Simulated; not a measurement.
TiAs4Ge2:
```yaml
crystal:
  lattice:
    - [3.79227, 0.00000, 0.00000]
    - [-1.89613, 3.28420, 0.00000]
    - [0.00000, 0.00000, 46.00000]
  atoms:
    - { symbol: As, position: [0.33333, 0.66667, 0.39186] }
    - { symbol: Ge, position: [0.66667, 0.33333, 0.41656] }
    - { symbol: As, position: [0.66667, 0.33333, 0.46938] }
    - { symbol: Ti, position: [0.00000, 0.00000, 0.50000] }
    - { symbol: As, position: [0.33333, 0.66667, 0.53062] }
    - { symbol: Ge, position: [0.33333, 0.66667, 0.58344] }
    - { symbol: As, position: [0.66667, 0.33333, 0.60814] }
```
The layer is periodic in x and y and isolated along z.

Relaxed with PBE. Special points in fractions of this cell's reciprocal vectors: Γ (0.000, 0.000, 0.000); M (0.500, 0.000, 0.000); K (0.333, 0.333, 0.000).

List the band energies nearest the Fermi level at these points for DFT-PBE with PAW potentials.

In eV from the Fermi level; about four levels below and three above (degenerate sets whole), none deeper than 8.9 eV; points with the same levels are listed once.

```csv
k,below,above
Γ,-0.92 -0.92 -0.83 -0.83,0.38 0.55 0.55
M,-1.57 -1.25 -0.57 -0.19,0.94 1.13 1.17
K,-2.93 -2.93 -1.70 -1.70 -1.65,0.79 0.79 0.89
```

Space group P-3m1 (MA2Z4 (octahedral core, outer Z over the far inner Z)-type). The layer was typed in or built on a layer type; whether it exists free-standing was not checked. The PBE relaxation kept the symmetry of its start; its stability against distortions is not shown here. The run is not spin-polarised. Spin–orbit coupling is left out wherever it is not named.

Potentials: the later of the program's two PAW sets.
